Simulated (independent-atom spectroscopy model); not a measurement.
Model calculation of the refractive index n = 1 − δ + i β from Henke atomic scattering factors, independent atoms; the tables cover 30 eV to 30 keV.

The intended calculation: Sm₂Ga₉Ru₃, density 8.649 g/cm³, photon energy 1253.6 eV.

Question: This was typed. What does the program do?

```yaml
formula: Sm3Ga9Ru2
density: 8.649   # g/cm3
photon_energy: 1253.6   # eV
```

Answer: It runs and returns δ = 6.230e-04, β = 4.385e-04. The atom counts were typed in reverse order, Sm₃Ga₉Ru₂ for Sm₂Ga₉Ru₃. The sound input gives δ = 6.623e-04 and β = 4.168e-04.
